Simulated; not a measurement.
A generated cell, not matched to a known phase here, of ZnCl₂: Fm-3m (No. 225), cF12, fluorite type; a = 6.177 Å, b = 6.177 Å, c = 6.177 Å, α = 90.00°, β = 90.00°, γ = 90.00°; Zn 4a (0.000, 0.000, 0.000); Cl 8c (0.250, 0.250, 0.250). Level of theory: PBEsol (plane waves to 420 eV, PAW, scalar-relativistic). Element references, the lowest calculated here: Zn (P6₃/mmc), Cl (Cmce); gases are represented by their molecular solids.

Total energies (eV/atom, σ → 0; comparable only within this code, potentials and settings):

| phase | E (eV/atom) |
|---|---|
| ZnCl2 (Fm-3m) | -1801.484 |
| Zn (P6₃/mmc) | -3280.905 |
| Cl (Cmce) | -1060.812 |

### Question
What is the formation energy of this Fm-3m form of ZnCl2 from the elements?

### Answer
E_f = -1801.484 − [1 × (-3280.905) + 2 × (-1060.812)] / 3 = -0.64 eV/atom (-1.9 eV per formula unit).

A lower structure of this composition may exist.

Static energies, no anion corrections, no zero-point energy. Values are rounded to 0.01 eV/atom. Not shown to be the ambient phase of their composition (a lower form may be missing, and a cell relaxed within its start's symmetry can be a saddle point): ZnCl2 (Fm-3m). The compounds carry no spin polarisation.
